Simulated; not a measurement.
SiO$_{2}$:
```
SiO2
1.0
    4.92059     0.00000     0.00000
   -2.46030     4.26136     0.00000
    0.00000     0.00000     5.41657
Si O
3 6
Cartesian
  1.30656   2.26303   0.00000
  2.30747   0.00000   1.80552
 -1.15374   1.99833   3.61105
  0.30754   1.76050   4.24953
  0.78189   3.64744   0.63848
 -1.08943   3.11477   2.44401
  1.37087   1.14658   1.16704
  2.76783   2.50086   4.77808
  3.24219   0.61391   2.97256
```

Relaxed with r²SCAN. Special points in fractions of this cell's reciprocal vectors: Γ (0.000, 0.000, 0.000); M (0.500, 0.000, 0.000); K (0.333, 0.333, 0.000); A (0.000, 0.000, 0.500); L (0.500, 0.000, 0.500); H (0.333, 0.333, 0.500).

Question: List the band energies nearest the valence-band maximum at these points for plane-wave PAW r²SCAN.

Answer: In eV from the valence-band maximum; about four levels below and three above (degenerate sets whole), none deeper than 8.9 eV; points with the same levels are listed once.

| k | below | above |
|---|---|---|
| Γ | -1.02 -1.02 -0.71 -0.30 -0.30 | 6.60 10.09 10.09 |
| M | -1.03 -0.78 -0.27 -0.04 | 8.97 9.70 10.50 |
| K | -1.22 -1.22 -0.44 -0.44 0.00 | 9.64 9.64 10.17 |
| A | -1.22 -0.23 -0.23 -0.09 | 8.61 8.61 9.76 |
| L | -0.89 -0.85 -0.60 -0.19 | 9.79 10.22 10.34 |
| H | -0.94 -0.94 -0.76 -0.58 -0.58 | 9.94 10.51 10.51 |

Space group P3_121. Symmetry was held in the r²SCAN relaxation.

Potentials: the earlier of the program's two PAW sets. The files were generated under PBE; for other functionals the program regenerates the frozen cores, and for LDA and PBEsol the local potential too.
